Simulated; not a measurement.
Input and command of a plane-wave DFT calculation:

```yaml
crystal:
  lattice:
    - [4.0125456545, 0.0, 0.0]
    - [0.0, 4.0125456545, 0.0]
    - [0.0, 0.0, 30.8805551726]
  atoms:
    - { symbol: As, position: [0.0, 0.5, 0.2428712812] }
    - { symbol: Al, position: [0.5, 0.5, 0.2888111652] }
    - { symbol: As, position: [0.5, 0.0, 0.3347510491] }
    - { symbol: Al, position: [0.0, 0.0, 0.3806909331] }
    - { symbol: As, position: [0.0, 0.5, 0.4266308171] }
    - { symbol: Al, position: [0.5, 0.5, 0.472570701] }
    - { symbol: Ti, position: [0.5, 0.5, 0.565833273] }
    - { symbol: Al, position: [0.0, 0.0, 0.565833273] }
    - { symbol: Ti, position: [0.9995038259, 0.5, 0.6295984216] }
    - { symbol: Al, position: [0.4995038259, 0.0, 0.6295984216] }
    - { symbol: Ti, position: [0.4990076518, 0.5, 0.6933635702] }
    - { symbol: Al, position: [0.9990076518, 0.0, 0.6933635702] }
    - { symbol: Ti, position: [0.9985114777, 0.5, 0.7571287188] }
    - { symbol: Al, position: [0.4985114776, 0.0, 0.7571287188] }
basis:
  ecutwfc: 420
kpoints:
  mp_grid: { grid: [9, 9, 1] }
hamiltonian:
  xc: pbesol
scf:
  occupations: { method: gaussian, width: 0.1 }
output:
  forces: true
  eigenvalues: true
  populations: true
  write_density: true
  write_potential: true
  elf: true
  volumetric_format: npy
relax:
  adjacent_minimum: "off"
  f_tol: 0.03
  max_steps: 70
efield:
  axis: 3
  dipole_correction: true
  ramp_width: 0.04
```

```bash
dft run input.yaml --threads 4 --pin off --max-ram 10240MiB --backend cpu --events-out ev --progress --plain --runs-dir out
```

Processor: Arm Neoverse V1, 4 threads, on a host shared with other jobs.

Question: Estimate time, memory and problem size.

Answer: About 13 min on 4 threads of Arm Neoverse V1, on a shared host, peak memory 1.4 GiB. It solves 71 bands at 25 k points (the mesh reduced by symmetry) with about 9711 plane waves, in 121 SCF iterations over 19 ionic steps.
